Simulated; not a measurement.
A starting guess for Mg:

```xyz
2
Lattice="3.2100 0.0000 0.0000 -1.6050 2.7799 0.0000 0.0000 0.0000 5.2130" Properties=species:S:1:pos:R:3 pbc="T T T"
Mg     0.0000     1.8533     3.9098
Mg     1.6050     0.9266     1.3033
```

Question: What pressure does DFT-PBE with PAW potentials find here?

Answer: -0.5 GPa.

Question: Cell and atoms are relaxed under the start's symmetry. What changes?

Answer: The volume shrinks by 1.4 % and the energy changes by -1 meV/atom; space group P6_3/mmc. Structure at the end of this first relaxation, on a coarse k-mesh (12×12×7, Gaussian smearing of 0.1 eV), where the c/a ratio isn't converged and comes out too low:
```xyz
2
Lattice="3.2125 0.0000 0.0000 -1.6063 2.7821 0.0000 0.0000 0.0000 5.1293" Properties=species:S:1:pos:R:3 pbc="T T T"
Mg     0.0000     1.8548     3.8470
Mg     1.6063     0.9274     1.2823
```

The PBE relaxation kept the symmetry of its start.

Potentials: the earlier of the program's two PAW sets.
